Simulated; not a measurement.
LiF:
```cif
data_F2Li2
_chemical_formula_sum 'Li2 F2'
_space_group_name_H-M_alt 'P 1'
_space_group_IT_number 1
_cell_length_a 3.27292
_cell_length_b 3.27292
_cell_length_c 3.99124
_cell_angle_alpha 90.000
_cell_angle_beta 90.000
_cell_angle_gamma 120.000
loop_
_space_group_symop_operation_xyz
  'x, y, z'
loop_
_atom_site_label
_atom_site_type_symbol
_atom_site_fract_x
_atom_site_fract_y
_atom_site_fract_z
_atom_site_occupancy
Li1 Li 0.33333 0.66667 0.25000 1
Li2 Li 0.66667 0.33333 0.75000 1
F1 F 0.33333 0.66667 0.75000 1
F2 F 0.66667 0.33333 0.25000 1
```

This is the r²SCAN+D4-relaxed structure.

Q: All from r²SCAN+D4 (plane waves, PAW), unless another level is named. Estimate the Bader charges.

A: Li +0.91, F -0.91 e.

Space group P6_3/mmc. The start of the workflow was typed in or built on a structure type; neither database checked (COD, Materials Project) lists it. It is not the phase usual at ambient conditions (space group No. 225). The cell was relaxed with r²SCAN+D4 under the symmetry of its start; whether a distortion lowers the energy is not shown. The volume moved by -42 % from the start of the relaxation.

Potentials: the later of the program's two PAW sets.
